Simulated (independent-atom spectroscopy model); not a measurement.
X-ray reflectivity of Ir / La₂O₃ / BaTiO₃ / AlN / GaN

Model calculation of the specular X-ray reflectivity by Parratt recursion with Névot-Croce roughness and Henke factors; no beam divergence or background; θ is the grazing angle of incidence, not 2θ. Photon energy 6930.3 eV; layers from the top.

| layer | density (g/cm³) | thickness (nm) | roughness of its top (nm) |
| --- | --- | --- | --- |
| Ir | 19.08 | 27.2 | 0.95 |
| La₂O₃ | 5.73 | 11.2 | 0.43 |
| BaTiO₃ | 5.18 | 9.04 | 0.35 |
| AlN | 3.02 | 3.41 | 0.26 |
| GaN | 6.15 | substrate | 0.56 |

(θ (°), log₁₀ R): (0.070, -0.01), (0.090, -0.02), (0.110, -0.02), (0.130, -0.02), (0.150, -0.03), (0.170, -0.03), (0.190, -0.04), (0.210, -0.04), (0.230, -0.04), (0.250, -0.05), (0.270, -0.05), (0.290, -0.06), (0.310, -0.06), (0.330, -0.07), (0.350, -0.07), (0.370, -0.08), (0.390, -0.09), (0.410, -0.10), (0.430, -0.10), (0.450, -0.11), (0.470, -0.12), (0.490, -0.13), (0.510, -0.15), (0.530, -0.17), (0.550, -0.19), (0.570, -0.21), (0.590, -0.25), (0.610, -0.31), (0.630, -0.39), (0.650, -0.52), (0.670, -0.66), (0.690, -0.77), (0.710, -0.92), (0.730, -1.11), (0.750, -1.25), (0.770, -1.26), (0.790, -1.25), (0.810, -1.34), (0.830, -1.59), (0.850, -1.90)

The reflectivity stays below one half from 0.61° on. Away from its ends the grid shows no minima deeper than 0.02 in log₁₀ R, and log₁₀ R is -1.9 at 0.85°.
